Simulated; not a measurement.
Input:

Input:
```yaml
crystal:
  lattice:
    - [2.4421237048, 1.4099607784, 4.1614675625]
    - [-2.4421237048, 1.4099607784, 4.1614675625]
    - [0.0, -2.8199215567, 4.1614675625]
  atoms:
    - { symbol: B, position: [0.0100203546, 0.6542091386, 0.0100203546] }
    - { symbol: B, position: [0.9899796454, 0.3457908614, 0.9899796454] }
    - { symbol: B, position: [0.0100203546, 0.0100203546, 0.6542091386] }
    - { symbol: B, position: [0.9899796454, 0.9899796454, 0.3457908614] }
    - { symbol: B, position: [0.6542091386, 0.0100203546, 0.0100203546] }
    - { symbol: B, position: [0.3457908614, 0.9899796454, 0.9899796454] }
    - { symbol: B, position: [0.2208274239, 0.6312673964, 0.2208274239] }
    - { symbol: B, position: [0.7791725761, 0.3687326036, 0.7791725761] }
    - { symbol: B, position: [0.2208274239, 0.2208274239, 0.6312673964] }
    - { symbol: B, position: [0.7791725761, 0.7791725761, 0.3687326036] }
    - { symbol: B, position: [0.6312673964, 0.2208274239, 0.2208274239] }
    - { symbol: B, position: [0.3687326036, 0.7791725761, 0.7791725761] }
kpoints:
  mp_grid: { grid: [7, 7, 7] }
  band_path:
    path:
      - [[0.0, 0.0, 0.0], [0.5, 0.5, 0.5], [0.7568036745, 0.2431963255, 0.5]]  # Γ-T-H_2
      - [[0.5, -0.2431963255, 0.2431963255], [0.5, 0.0, 0.0], [0.0, 0.0, 0.0], [0.3715981627, -0.3715981627, 0.0]]  # H_0-L-Γ-S_0
      - [[0.6284018373, 0.0, 0.3715981627], [0.5, 0.0, 0.5], [0.0, 0.0, 0.0]]  # S_2-F-Γ
      - [VBM, CBM]
    npoints: 16
hamiltonian:
  xc: r2scan
  dispersion: d4
  pseudopotentials: { kind: paw }
scf:
  n_extra_bands: 24
  convergence: { dr2_threshold: 0.0000000001 }
  occupations: { method: fixed }
checkpoint: { write: static.run }
output:
  forces: true
  stress: true
  eigenvalues: true
  cutoff_correction: 700 eV
  dos:
    e_range: [-15.0, 12.0]
    de: 0.05
    nscf_kmesh: { grid: [11, 11, 11] }
    projected: { site_lists: { cell: [B] } }
```

Output (shortened):

```
Pseudopotential: B, paw, valence charge 3
Functional definition: r2SCAN
Crystal: 12 atoms, lattice volume = 85.975 Å³
Basis set: ecut = 500 eV, 2163 PW (Γ), exchange–correlation on 160×160×160 points (64 copies of the dense FFT grid, shifted against one another)
Bands: 42, of which v1, the nominal top of the filled ones, is band 18 counted from 1 (17 counted from 0)
Symmetry: 12 space group operations
Space group: R-3m (ITA 166), of the structure as read, at distance tolerance 4.4e-5 Å
k-points: 44 of 343
SCF iter   1: F=—  HF=-1879.419475 eV  |F-HF|=—  |Δ(HF+E_count)|=         —  Δρ=8.54e-3  dr2=4.97e-2  dr2_τ=1.71e0  ethr=1.77e-3  ⟨swp⟩=5.0  Hψ=7003  notcnv=0  defer=957
preconditioner: auto → none
SCF iter   2: F=—  HF=-1879.729217 eV  |F-HF|=—  |Δ(HF+E_count)|=   3.10e-1  Δρ=5.10e-3  dr2=1.16e-2  dr2_τ=2.98e-4  ethr=1.38e-4  ⟨swp⟩=2.0  Hψ=3090  notcnv=0  defer=959
SCF iter   3: F=—  HF=-1879.733355 eV  |F-HF|=—  |Δ(HF+E_count)|=   4.14e-3  Δρ=1.44e-3  dr2=3.28e-3  dr2_τ=1.66e-4  ethr=3.23e-5  ⟨swp⟩=2.0  Hψ=1895  notcnv=0  defer=964
SCF iter   4: F=—  HF=-1879.732715 eV  |F-HF|=—  |Δ(HF+E_count)|=   6.40e-4  Δρ=2.68e-4  dr2=8.35e-5  dr2_τ=6.87e-6  ethr=9.12e-6  ⟨swp⟩=2.0  Hψ=1726  notcnv=0  defer=964
SCF iter   5: F=—  HF=-1879.732706 eV  |F-HF|=—  |Δ(HF+E_count)|=   8.83e-6  Δρ=9.68e-5  dr2=4.05e-6  dr2_τ=2.24e-7  ethr=2.32e-7  ⟨swp⟩=2.0  Hψ=1765  notcnv=0  defer=870
SCF iter   6: F=—  HF=-1879.732711 eV  |F-HF|=—  |Δ(HF+E_count)|=   4.17e-6  Δρ=2.24e-5  dr2=3.13e-7  dr2_τ=1.53e-8  ethr=1.13e-8  ⟨swp⟩=2.0  Hψ=1787  notcnv=0  defer=825
SCF iter   7: F=—  HF=-1879.732711 eV  |F-HF|=—  |Δ(HF+E_count)|=   9.33e-8  Δρ=5.51e-6  dr2=1.35e-8  dr2_τ=5.98e-10  ethr=8.69e-10  ⟨swp⟩=2.0  Hψ=1871  notcnv=0  defer=812
SCF iter   8: F=—  HF=-1879.732711 eV  |F-HF|=—  |Δ(HF+E_count)|=   1.26e-8  Δρ=9.81e-7  dr2=3.43e-10  dr2_τ=1.48e-11  ethr=3.76e-11  ⟨swp⟩=2.0  Hψ=1806  notcnv=0  defer=812
SCF iter   9: F=-1879.732711 eV  HF=-1879.732711 eV  |F-HF|=6.37e-12  |Δ(HF+E_count)|=  4.81e-10  Δρ=1.01e-7  dr2=3.91e-12  dr2_τ=1.98e-13  ethr=1.00e-12  ⟨swp⟩=13.0  Hψ=12201  notcnv=0
SCF 1 converged in 9 iterations: F = -1879.732711 eV  dr2 = 3.91e-12
NSCF: frozen V_eff on 32 k-points
NSCF: frozen V_eff on 32 k-points
NSCF: frozen V_eff on 32 k-points
NSCF: frozen V_eff on 32 k-points
NSCF: frozen V_eff on 32 k-points
NSCF: frozen V_eff on 5 k-points
NSCF: frozen V_eff on 11 k-points
NSCF: frozen V_eff on 20 k-points
NSCF: frozen V_eff on 13 k-points
NSCF: frozen V_eff on 13 k-points
NSCF: frozen V_eff on 7 k-points
NSCF: frozen V_eff on 10 k-points
NSCF: frozen V_eff on 4 k-points
NSCF: frozen V_eff on 15 k-points
NSCF: frozen V_eff on 8 k-points
NSCF: frozen V_eff on 132 k-points
NSCF: frozen V_eff on 146 k-points
SCF converged after 9 iterations
Free energy (F): -1879.732711 eV
Harris-Foulkes:  -1879.732711 eV  (|F-HF|=6.37e-12)
Internal energy: -1879.732711 eV  (E = F + TS)
E sigma→0 (E₀):  -1879.732711 eV
Estimated correction to a cutoff of 700 eV: -0.004361 eV
Fermi energy:    9.201121 eV
--- Per-component energies (eV) ---
  E_band       = 81.990573
  E_kinetic    = 599.134915
  E_local      = -363.870525  (includes V_loc(G=0)·N_el)
  E_nonlocal   = 133.370025
  E_hartree    = 111.698064
  E_xc         = -380.231604
  E_vxc        = -500.044448  (∫ρ·V_xc dr)
  E_paw        = -960.816868  (= ΣΔE_a)
  E_vpaw       = -33.657510  (= ΣTr[D̂ρ^β])
  E_aug_tail   = -0.000018  (compensation charges beyond the density's cutoff)
  E_vtau       = 23.662012  (kinetic-family band-sum trace: ∫τ·v_τ [+ j·A + Jᵃ·Aᵃ] dr)
  E_ewald      = -1017.706716
  E_disp       = -1.088679  (pairwise vdW)
  E_core_change = -0.221305  (= ΣΔE_core)
  E_smearing   =  0.000000  (= −TS)
  E_closure    = 0.000000  (closes the sum)
  Σ components = -1879.732711   (vs F -1879.732711, Δ=0.00e0)
  [band-id]    e_kinetic+e_local+e_nonlocal+2·e_hartree+e_vxc+e_vpaw+e_augmentation_tail+e_vtau = 81.990578   (vs E_band 81.990573, Δ=4.53e-6)
--- Forces (eV/Å), atoms counted from 1 ---
  atom   1  B     -0.00421910     0.00243590     0.00076993
  atom   2  B      0.00421910    -0.00243590    -0.00076993
  atom   3  B      0.00000000    -0.00487180     0.00076993
  atom   4  B      0.00000000     0.00487180    -0.00076993
  atom   5  B      0.00421910     0.00243590     0.00076993
  atom   6  B     -0.00421910    -0.00243590    -0.00076993
  atom   7  B     -0.00280627     0.00162020     0.00035068
  atom   8  B      0.00280627    -0.00162020    -0.00035068
  atom   9  B      0.00000000    -0.00324040     0.00035068
  atom  10  B      0.00000000     0.00324040    -0.00035068
  atom  11  B      0.00280627     0.00162020     0.00035068
  atom  12  B     -0.00280627    -0.00162020    -0.00035068
  max |Σ_I F_I| component: 6.51e-18 eV/Å
--- Stress (GPa, compression-positive) ---
        0.004988       0.000000       0.000000
        0.000000       0.004988       0.000000
        0.000000       0.000000      -0.026344
  P = ⅓ Tr σ = -0.0055 GPa (-0.055 kbar)
--- Band table (eV; the first three rows and the last of 44) ---
  k-point 0: bands = ["-8.0526", "-1.9798", "-1.7138", "-1.7138", "-0.4597", "0.1711", "0.1711", "0.4855", "2.2988", "2.2988", "2.3333", "3.3590", "4.5241", "4.5241", "7.7773", "8.2772", "8.2772", "8.8351", "10.8459", "14.1409", "14.1409", "14.3275", …
  k-point 1: bands = ["-7.9298", "-2.6728", "-2.0518", "-1.9095", "-0.2510", "0.2586", "0.6045", "0.9691", "1.8918", "1.9620", "3.0785", "3.8402", "4.5845", "5.1004", "7.5291", "7.9602", "7.9735", "8.4763", "11.0377", "13.1428", "13.5616", "14.9725", …
  k-point 2: bands = ["-7.5884", "-3.9432", "-2.2094", "-2.1897", "-0.6410", "0.3926", "1.2824", "1.8068", "1.8380", "2.3235", "3.5633", "4.6458", "5.4584", "6.1114", "6.5159", "6.6037", "7.3572", "8.4931", "11.4744", "12.9126", "13.4383", "14.2691", …
  k-point 43: bands = ["-7.3497", "-4.2512", "-2.9057", "-2.1472", "-0.6875", "0.2597", "0.4082", "2.5809", "2.8507", "3.0048", "3.6749", "5.1492", "5.8378", "5.9311", "6.3348", "6.9539", "7.3255", "8.4607", "11.9566", "12.3681", "12.6640", "13.8968", …
```

Cost: around 4 core-minutes (rough) on shared cores.

Symmetry was held in the r²SCAN+D4 relaxation.

Potentials: the later of the program's two PAW sets.

The program is a plane-wave DFT code.
